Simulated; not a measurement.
A starting guess for Si3P4:

```xyz
14
Lattice="-3.5437 3.5437 3.5437 3.5437 -3.5437 3.5437 3.5437 3.5437 -3.5437" Properties=species:S:1:pos:R:3 pbc="T T T"
Si     2.6578     0.0000     1.7718
Si     0.8859     0.0000     5.3155
Si     1.7718     2.6578     0.0000
Si     5.3155     0.8859     0.0000
Si     0.0000     1.7718     2.6578
Si     0.0000     5.3155     0.8859
P      0.5882     0.5882     0.5882
P     -0.5882     2.9554     0.5882
P      2.9554     0.5882    -0.5882
P      0.5882    -0.5882     2.9554
P      2.3601     2.3601     2.3601
P      1.1836     4.7273    -1.1836
P     -1.1836     1.1836     4.7273
P      4.7273    -1.1836     1.1836
```

Problem. What pressure and largest force component does DFT-PBE with PAW potentials find here?

Solution. 19.7 GPa and 0.39 eV/Å.

Problem. Cell and atoms are relaxed under the start's symmetry. What changes?

Solution. The volume grows by 48.3 % and the energy changes by -475 meV/atom; space group I-43d. Structure at the end of this first relaxation, on a coarse k-mesh:
```xyz
14
Lattice="-4.0408 4.0408 4.0408 4.0408 -4.0408 4.0408 4.0408 4.0408 -4.0408" Properties=species:S:1:pos:R:3 pbc="T T T"
Si     3.0306     0.0000     2.0204
Si     1.0102     0.0000     6.0613
Si     2.0204     3.0306     0.0000
Si     6.0613     1.0102     0.0000
Si     0.0000     2.0204     3.0306
Si     0.0000     6.0613     1.0102
P      0.0422     0.0422     0.0422
P     -0.0422     3.9987     0.0422
P      3.9987     0.0422    -0.0422
P      0.0422    -0.0422     3.9987
P      2.0626     2.0626     2.0626
P      1.9783     6.0191    -1.9783
P     -1.9783     1.9783     6.0191
P      6.0191    -1.9783     1.9783
```

The cell is a constructed one: a structure type filled with these elements; neither database checked (COD, Materials Project) lists it. Whether it is the stable phase at ambient conditions was not checked. The cell was relaxed with PBE under the symmetry of its start; its stability against distortions is not shown here.

Potentials: the earlier of the program's two PAW sets.
